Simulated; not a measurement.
# As2Se3: computed properties

Level of theory: DFT PBE, scalar-relativistic, plane waves, PAW.

Cutoff 420 eV; k points 12×12×4 on the computed 5-atom cell (Γ-centred); Gaussian smearing, width 0.02 eV; no spin polarisation.

The structure is relaxed at this level of theory with its symmetry kept, and needn't be the ground state of this composition.

```
CELL_PARAMETERS angstrom
3.80865 0.00000 0.00000
-1.90432 3.29839 0.00000
0.00000 0.00000 10.23248
ATOMIC_POSITIONS crystal
As 0.66667 0.33333 0.82698
As 0.33333 0.66667 0.17302
Se 0.00000 0.00000 0.00000
Se 0.66667 0.33333 0.31579
Se 0.33333 0.66667 0.68421
```

| Item | Value |
| --- | --- |
| Space group | P-3m1 (No. 164) |
| Volume per atom | 25.71 Å³ |
| Formation energy from the elements' standard states (uncorrected) | -0.112 eV/atom |
| Kohn–Sham band gap | 0.51 eV, indirect from (-0.018, 0.190, 0.370) to Γ |
| Orbital (Löwdin) character of the top 1 eV of the valence band | Se 4p 83 %, As 4s 11 % |
| Orbital (Löwdin) character of the lowest 1 eV of the conduction band | As 4p 57 %, Se 4p 32 %, unprojected 4 % |
| Electron masses at the edge by direction of the standard setting (m_e; one valley, along these axes only; no spin-orbit coupling) | x: 0.093; y: 0.093; z: 1.0 |
| Hole masses at the edge by direction of the standard setting (m_e; one valley, along these axes only; no spin-orbit coupling) | x: 5.6; y: 0.30; z: 0.69 |
| Bader charge by site (e) | As (2 in the cell) 0.59, Se (1 in the cell) -0.49, Se (2 in the cell) -0.35 |

The cell holds layers, chains or molecules and no dispersion correction was added, so their binding is poorly described.

The cell was found from a structure generator's guess, not taken from experiment. Kohn–Sham gaps at this level usually fall short of measured ones. Löwdin shares on free-atom orbitals overweight diffuse shells in the empty bands.

Wall times with 5 atoms in the input, where recorded: PBE single point, 2.3 min; PBE cell relaxation, 2.6 min. They ran on one thread of Arm Neoverse V2. Launch command: `dft run input.yaml --threads 1 --pin off --max-ram 2560MiB --backend cpu --events-out ev --progress --plain --runs-dir out`. This isn't a like-for-like benchmark. The hosts were shared, and the program was a development build.
